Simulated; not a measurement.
Given:

MgO:
```cif
data_Mg4O4
_chemical_formula_sum 'Mg4 O4'
_space_group_name_H-M_alt 'P42/mnm'
_space_group_IT_number 136
_space_group_name_Hall '-P 4n 2n'
_cell_length_a 5.51074
_cell_length_b 5.51074
_cell_length_c 3.27642
_cell_angle_alpha 90.000
_cell_angle_beta 90.000
_cell_angle_gamma 90.000
loop_
_atom_site_label
_atom_site_type_symbol
_atom_site_symmetry_multiplicity
_atom_site_Wyckoff_symbol
_atom_site_fract_x
_atom_site_fract_y
_atom_site_fract_z
_atom_site_occupancy
Mg1 Mg 4 g 0.17947 0.17947 0.50000 1
O1 O 4 f 0.31657 0.31657 0.00000 1
```

This is the PBEsol-relaxed structure.

All from plane-wave PAW PBEsol, unless another level is named. Give the HSE06 gap on the PBEsol cell.

5.07 eV.

Predict the electron effective mass.

0.34, 0.34, 0.36 mₑ (principal values).

Next, the formation energy from the elements (no fitted shifts)?

-2.59 eV/atom.

And the valence-band maximum?

on the M–Γ line, 83 % of the way from M.

Space group P4_2/mnm. The start of the workflow was typed in or built on a structure type; neither database checked (COD, Materials Project) lists it. It is not the phase usual at ambient conditions (space group No. 225). The cell was relaxed with PBEsol under the symmetry of its start; whether a distortion lowers the energy is not shown. The references are the lowest solids computed at this level, not always the standard phases (solids in place of the gases).

Potentials: the earlier of the program's two PAW sets. The files were generated under PBE; for other functionals the program regenerates the frozen cores, and for LDA and PBEsol the local potential too.
